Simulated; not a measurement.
The relaxed structure here is a generated cell of PtSe2: the first start was made by a random draw of sites in a space group, and the end was not matched to a known phase here, so it may be hypothetical. Known forms of PtSe2 include space group No. 164.

One stationary structure of PtSe2. Calculation: PBE (plane waves to 420 eV, PAW, scalar-relativistic).

```cif
data_Pt2Se4
_chemical_formula_sum 'Pt2 Se4'
_space_group_name_H-M_alt 'P 1'
_space_group_IT_number 1
_cell_length_a 5.13637
_cell_length_b 5.13637
_cell_length_c 5.13637
_cell_angle_alpha 92.249
_cell_angle_beta 92.249
_cell_angle_gamma 92.249
loop_
_space_group_symop_operation_xyz
  'x, y, z'
loop_
_atom_site_label
_atom_site_type_symbol
_atom_site_fract_x
_atom_site_fract_y
_atom_site_fract_z
_atom_site_occupancy
Pt1 Pt 0.21918 0.21918 0.21918 1
Pt2 Pt 0.54174 0.54174 0.54174 1
Se1 Se 0.54407 0.03447 0.54407 1
Se2 Se 0.54407 0.54407 0.03447 1
Se3 Se 0.03447 0.54407 0.54407 1
Se4 Se 0.93838 0.93838 0.93838 1
```

Question: Determine the symmetry and give the standard cell with its independent sites.

Answer: Space group R3m, hexagonal axes (No. 160); a = b = 7.405 Å, c = 8.540 Å, α = β = 90.00°, γ = 120.00°

```tsv
atom	site	symmetry	x	y	z
Pt	3a	3m	0.0000	0.0000	0.2192
Pt	3a	3m	0.0000	0.0000	0.5417
Se	9b	.m	0.5032	0.0064	0.0409
Se	3a	3m	0.0000	0.0000	0.9384
```

Question: Give the shortest distances between elements (the closest pairs, up to four, under 3.6 Å).

Answer: Pt–Se 2.40 Å; Pt–Pt 2.75 Å; Se–Se 2.88 Å.

The volume per atom comes out as 22.53 Å³. The density is 8.67 g/cm³, the band gap is no gap (metallic) and the density of states at the Fermi level is about 0.71 states/eV/atom (0.05 eV Fermi–Dirac broadening, 9×9×9 k-mesh).

The calculation was not spin-polarised, so magnetism was not tested.

The run could not lose the symmetry of its start, so the end can be a saddle point.
